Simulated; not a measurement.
The relaxed structure here is a generated cell of Ir: the first start was made by placing the elements on the sites of a structure type, and the end was not matched to a known phase here, so it may be hypothetical. Known forms of Ir include space group No. 225.

The end point of a relaxation of Ir. The numbers are results of PBE (plane waves to 420 eV, PAW, scalar-relativistic), not measurements.

```xyz
2
Lattice="-2.4268 2.4268 1.3766 2.4268 -2.4268 1.3766 2.4268 2.4268 -1.3766" Properties=species:S:1:pos:R:3 pbc="T T T"
Ir     0.0000     2.4268     0.6883
Ir     0.0000     0.0000     0.0000
```

Problem. Determine the symmetry and give the standard cell with its independent sites.

Solution. Space group I4₁/amd, origin choice 1 (No. 141); a = b = 4.8536 Å, c = 2.7533 Å, α = β = γ = 90.00°

```json
[
 {"atom": "Ir", "site": "4a", "symmetry": "-4m2", "x": "0.0000", "y": "0.0000", "z": "0.0000"}
]
```

This is the AFLOW prototype A_tI4_141_a (A5, as in Sn).

Problem. Give the shortest distances between elements (the closest pairs, up to four, under 3.6 Å).

Solution. Ir–Ir 2.52 Å.

```json
{
 "volume_per_atom": "16.22 Å³",
 "band_gap": "zero (metallic)",
 "Density of states at the Fermi level": "about 1.1 states/eV/atom (0.05 eV Fermi–Dirac broadening, 19×19×19 k-mesh)"
}
```

No spin polarisation in the result.

The run could not lower the symmetry of its start; a shaken copy of this end point relaxes with PBE to Fm-3m (No. 225), 0.68 eV/atom lower.
